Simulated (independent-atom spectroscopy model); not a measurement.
**Angle-resolved photoemission from 14 nm In₂O₃ on Si**

Calculated: angle-resolved photoelectron peak ratio of a uniform film on a substrate, with effective attenuation lengths from TPP-2M inelastic mean free paths (nominal band gaps) corrected for elastic scattering by the single-scattering albedo, Dirac-Hartree-Slater cross sections, magic-angle geometry in the dipole approximation. Angles are from the surface normal. Film In₂O₃ (6.88 g/cm³) on Si (2.33 g/cm³), photon energy 5414.7 eV, peaks In 2p3/2 (film) and Si 1s (substrate).

Attenuation lengths: 2.33 nm for the film peak in the film, 4.50 nm for the substrate peak in the film and 6.42 nm in the substrate.

The ratio is R = R∞·[1 − exp(−d/(L_f cos θ))]/exp(−d/(L_s cos θ)), with L_f and L_s the first two lengths and R∞ = 1.329 the ratio of the bulk signals, which holds the third.

```tsv
emission angle (°)	film/substrate ratio
0	29.8
10	31.3
20	36.4
30	48.3
40	77.3
45	108
50	169
```
